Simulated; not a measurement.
NbB (CsCl type, space group No. 221) at seven volumes, PBEsol (plane waves, PAW), scaled uniformly. One row is withheld.

| V (Å³/atom) | P (GPa) |
|---|---|
| 10.583 | 26.65 |
| 10.932 | 16.43 |
| 11.281 | 7.59 |
| 11.630 | 0.00 |
| 11.979 | -6.51 |
| 12.328 | ? |
| 12.676 | -17.02 |

Problem. Fit the shown pressures and predict the withheld one.

Solution. Third-order Birch–Murnaghan: P = (3/2)B₀(x^(7/2) − x^(5/2))[1 + (3/4)(B′ − 4)(x − 1)] with x = (V₀/V)^(2/3). Least squares on the six rows gives V₀ = 11.631 Å³/atom, B₀ = 234.4 GPa, B′ = 3.95. At V = 12.328, x = 0.9619 and P = -12.16 GPa. The run itself gave -12.15 GPa.

Space group Pm-3m (CsCl type). A made-up cell: these elements were put on the sites of a structure type; neither database checked (COD, Materials Project) lists it. COD files the formula under space group No. 63. Whether it is the stable phase at ambient conditions was not checked. Symmetry was held in the PBEsol relaxation. At this level the phase is mechanically unstable. No spin polarisation was allowed.

Potentials: the earlier of the program's two PAW sets. The files were generated under PBE; for other functionals the program regenerates the frozen cores, and for LDA and PBEsol the local potential too.
